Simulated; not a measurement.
A geometry of ScF₃ away from equilibrium: step 3 of the relaxation of a generated trial cell of ScF3 in the AFLOW prototype A3B_oP8_59_bf_a (D0_a, as in TiCu3). All values below come from PBEsol (plane waves to 420 eV, PAW, scalar-relativistic). Γ-centred k-mesh 5×4×5 on the run's cell (coarser than for final values), Fermi–Dirac smearing 0.05 eV. The plane waves were selected for a different cell earlier on the path.

```
CELL_PARAMETERS angstrom
      4.27385     0.00000     0.00000
      0.00000     5.18157     0.00000
      0.00000     0.00000     4.49891
ATOMIC_POSITIONS crystal
  Sc 0.00000 0.00000 0.32484
  Sc 0.50000 0.50000 0.67516
  F  0.50000 0.00000 0.64732
  F  0.00000 0.50000 0.35268
  F  0.00000 0.25218 0.80965
  F  0.50000 0.75218 0.19035
  F  0.50000 0.24782 0.19035
  F  0.00000 0.74782 0.80965
```

Question: Give the Cartesian forces on all atoms (eV/Å).

Answer: 
```csv
atom,Fx,Fy,Fz
Sc1,0.00,0.00,0.09
Sc2,0.00,0.00,-0.09
F3,0.00,0.00,-0.65
F4,0.00,0.00,0.65
F5,0.00,-0.17,-0.47
F6,0.00,-0.17,0.47
F7,0.00,0.17,0.47
F8,0.00,0.17,-0.47
```

The path ends in Pmmn (No. 59). No spin polarisation in the result. Without a van der Waals term the distances between weakly bound units are poorly fixed.

The run could not lose the symmetry of its start: the end is stationary, and may be a saddle point rather than a minimum.

The end of the path is a generated cell of ScF3: the first start was made by placing the elements on the sites of a structure type, and the end was not matched to a known phase here, so it may be hypothetical.
